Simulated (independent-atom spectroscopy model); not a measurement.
# YBRh₃: electron backscattering and penetration

Material: YBRh₃, density 9.393 g/cm³ (from a cell in the Crystallography Open Database). Monte Carlo simulation with 6000 electron tracks, free-atom Dirac elastic cross sections and the Joy-Luo stopping power; no straggling, secondaries or channelling.

Beam tilt 0° from the normal.

```tsv
beam (keV)	backscatter coefficient	mean exit energy / beam energy	depth holding 99 % of tracks (nm)	median deposition depth (nm)	radius holding 90 % of exits (nm)
2	0.35	0.71	32	9.1	14
25	0.36	0.73	1500	430	790
50	0.39	0.73	4500	1300	2500
```

Run: 2.9 s of CPU time on 1 thread of Intel(R) Xeon(R) Processor @ 2.60GHz (shared host), peak memory 0.87 GiB.
